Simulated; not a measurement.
Input file for the program:

Input:
```yaml
crystal:
  lattice:
    - [0.0, 2.7361136116, 2.7361136116]
    - [2.7361136116, 0.0, 2.7361136116]
    - [2.7361136116, 2.7361136116, 0.0]
  atoms:
    - { symbol: Se, position: [0.0, 0.0, 0.0] }
    - { symbol: Mg, position: [0.5, 0.5, 0.5] }
kpoints:
  mp_grid: { grid: [9, 9, 9] }
  band_path:
    path:
      - [[0.0, 0.0, 0.0], [0.5, 0.0, 0.5], [0.625, 0.25, 0.625]]  # Γ-X-U
      - [[0.375, 0.375, 0.75], [0.0, 0.0, 0.0], [0.5, 0.5, 0.5], [0.5, 0.25, 0.75], [0.5, 0.0, 0.5]]  # K-Γ-L-W-X
      - [VBM, CBM]
    npoints: 18
hamiltonian:
  xc: r2scan
  pseudopotentials: { kind: paw }
scf:
  n_extra_bands: 8
  convergence: { dr2_threshold: 0.0000000001 }
  occupations: { method: fixed }
checkpoint: { write: static.run }
output:
  forces: true
  stress: true
  eigenvalues: true
  cutoff_correction: 700 eV
  dos:
    e_range: [-15.0, 12.0]
    de: 0.05
    nscf_kmesh: { grid: [13, 13, 13] }
    projected: { site_lists: { cell: [Mg, Se] } }
```

Output (shortened):

```
Pseudopotential: Se, paw, valence charge 16
Pseudopotential: Mg, paw, valence charge 10
Functional definition: r2SCAN
Crystal: 2 atoms, lattice volume = 40.967 Å³
Basis set: ecut = 500 eV, 1037 PW (Γ), exchange–correlation on 120×120×120 points (64 copies of the dense FFT grid, shifted against one another)
Bands: 21, of which v1, the nominal top of the filled ones, is band 13 counted from 1 (12 counted from 0)
Symmetry: 48 space group operations
Space group: Fm-3m (ITA 225), of the structure as read, at distance tolerance 3.4e-5 Å
k-points: 35 of 729
SCF iter   1: F=—  HF=-7407.417443 eV  |F-HF|=—  |Δ(HF+E_count)|=         —  Δρ=6.53e-3  dr2=1.23e-2  dr2_τ=7.28e-3  ethr=1.77e-3  ⟨swp⟩=4.9  Hψ=3016  notcnv=0  defer=197
preconditioner: auto → none
SCF iter   2: F=—  HF=-7407.455589 eV  |F-HF|=—  |Δ(HF+E_count)|=   3.81e-2  Δρ=2.39e-3  dr2=1.71e-3  dr2_τ=7.99e-5  ethr=4.74e-5  ⟨swp⟩=2.2  Hψ=1553  notcnv=0  defer=205
SCF iter   3: F=—  HF=-7407.455961 eV  |F-HF|=—  |Δ(HF+E_count)|=   3.72e-4  Δρ=6.05e-4  dr2=1.01e-4  dr2_τ=4.10e-6  ethr=6.59e-6  ⟨swp⟩=3.0  Hψ=1178  notcnv=0  defer=205
SCF iter   4: F=—  HF=-7407.455995 eV  |F-HF|=—  |Δ(HF+E_count)|=   3.31e-5  Δρ=1.26e-4  dr2=4.08e-6  dr2_τ=1.10e-7  ethr=3.87e-7  ⟨swp⟩=2.1  Hψ=844  notcnv=0  defer=205
SCF iter   5: F=—  HF=-7407.455993 eV  |F-HF|=—  |Δ(HF+E_count)|=   1.23e-6  Δρ=2.15e-5  dr2=3.27e-7  dr2_τ=1.45e-8  ethr=1.57e-8  ⟨swp⟩=2.0  Hψ=763  notcnv=0  defer=88
SCF iter   6: F=—  HF=-7407.455994 eV  |F-HF|=—  |Δ(HF+E_count)|=   3.51e-7  Δρ=5.71e-6  dr2=9.68e-9  dr2_τ=5.14e-10  ethr=1.26e-9  ⟨swp⟩=2.3  Hψ=863  notcnv=0  defer=87
SCF iter   7: F=—  HF=-7407.455994 eV  |F-HF|=—  |Δ(HF+E_count)|=   1.31e-8  Δρ=1.47e-6  dr2=1.24e-9  dr2_τ=2.66e-11  ethr=3.72e-11  ⟨swp⟩=2.0  Hψ=1091  notcnv=0  defer=87
SCF iter   8: F=-7407.455994 eV  HF=-7407.455994 eV  |F-HF|=2.73e-11  |Δ(HF+E_count)|=  7.00e-11  Δρ=3.56e-7  dr2=7.27e-11  dr2_τ=4.81e-13  ethr=1.00e-12  ⟨swp⟩=8.1  Hψ=3731  notcnv=0
SCF 1 converged in 8 iterations: F = -7407.455994 eV  dr2 = 7.27e-11
NSCF: frozen V_eff on 16 k-points
NSCF: frozen V_eff on 16 k-points
NSCF: frozen V_eff on 16 k-points
NSCF: frozen V_eff on 8 k-points
NSCF: frozen V_eff on 5 k-points
NSCF: frozen V_eff on 11 k-points
NSCF: frozen V_eff on 9 k-points
NSCF: frozen V_eff on 5 k-points
NSCF: frozen V_eff on 9 k-points
NSCF: frozen V_eff on 4 k-points
NSCF: frozen V_eff on 6 k-points
NSCF: frozen V_eff on 6 k-points
NSCF: frozen V_eff on 4 k-points
NSCF: frozen V_eff on 2 k-points
NSCF: frozen V_eff on 5 k-points
NSCF: frozen V_eff on 2 k-points
NSCF: frozen V_eff on 129 k-points
NSCF: frozen V_eff on 84 k-points
SCF converged after 8 iterations
Free energy (F): -7407.455994 eV
Harris-Foulkes:  -7407.455994 eV  (|F-HF|=2.73e-11)
Internal energy: -7407.455994 eV  (E = F + TS)
E sigma→0 (E₀):  -7407.455994 eV
Estimated correction to a cutoff of 700 eV: -0.001615 eV
Fermi energy:    7.361723 eV
--- Per-component energies (eV) ---
  E_band       = -731.341126
  E_kinetic    = 196.874658
  E_local      = -3842.617559  (includes V_loc(G=0)·N_el)
  E_nonlocal   = -500.838420
  E_hartree    = 1695.627457
  E_xc         = -127.223846
  E_vxc        = -147.339732  (∫ρ·V_xc dr)
  E_paw        = -2221.178675  (= ΣΔE_a)
  E_vpaw       = 163.635532  (= ΣTr[D̂ρ^β])
  E_aug_tail   = -0.000209  (compensation charges beyond the density's cutoff)
  E_vtau       = 7.689586  (kinetic-family band-sum trace: ∫τ·v_τ [+ j·A + Jᵃ·Aᵃ] dr)
  E_ewald      = -2606.308421
  E_core_change = -1.790978  (= ΣΔE_core)
  E_smearing   =  0.000000  (= −TS)
  E_closure    =  0.000000  (closes the sum)
  Σ components = -7407.455994   (vs F -7407.455994, Δ=0.00e0)
  [band-id]    e_kinetic+e_local+e_nonlocal+2·e_hartree+e_vxc+e_vpaw+e_augmentation_tail+e_vtau = -731.341231   (vs E_band -731.341126, Δ=-1.06e-4)
--- Forces (eV/Å), atoms counted from 1 ---
  atom   1  Se     0.00000000     0.00000000     0.00000000
  atom   2  Mg     0.00000000     0.00000000     0.00000000
  max |Σ_I F_I| component: 0.0 eV/Å
--- Stress (GPa, compression-positive) ---
       -0.004199       0.000000       0.000000
        0.000000      -0.004199       0.000000
        0.000000       0.000000      -0.004199
  P = ⅓ Tr σ = -0.0042 GPa (-0.042 kbar)
--- Band table (eV; the first three rows and the last of 35) ---
  k-point 0: bands = ["-70.8742", "-39.4856", "-39.4856", "-39.4783", "-39.4783", "-39.4783", "-35.9719", "-35.9719", "-35.9719", "-5.9610", "7.3617", "7.3617", "7.3617", "10.8009", "15.3922", "15.3922", "15.3922", "17.9230", "17.9230", "19.3161", "19.6163"]
  k-point 1: bands = ["-70.8741", "-39.4856", "-39.4856", "-39.4783", "-39.4782", "-39.4782", "-35.9723", "-35.9719", "-35.9719", "-5.8532", "6.4194", "7.2792", "7.2792", "11.5618", "15.1306", "15.6024", "15.6024", "17.0942", "17.0942", "19.2279", "20.5021"]
  k-point 2: bands = ["-70.8741", "-39.4857", "-39.4857", "-39.4782", "-39.4781", "-39.4781", "-35.9733", "-35.9719", "-35.9719", "-5.5569", "4.8126", "7.0872", "7.0872", "12.2104", "15.2694", "15.2694", "15.5702", "17.3282", "17.3282", "18.5160", "23.1289"]
  k-point 34: bands = ["-70.8740", "-39.4857", "-39.4855", "-39.4781", "-39.4779", "-39.4775", "-35.9742", "-35.9738", "-35.9728", "-4.4939", "3.7416", "4.3131", "5.1460", "12.4143", "14.8816", "14.9960", "16.7101", "20.9432", "20.9796", "23.7263", "24.6086"]
```

Cost: about 17 core-seconds (a rough figure) on shared cores.

The cell was relaxed with r²SCAN under the symmetry of its start. Spin–orbit coupling is left out wherever it is not named.

Potentials: the later of the program's two PAW sets.

The program is a plane-wave DFT code.
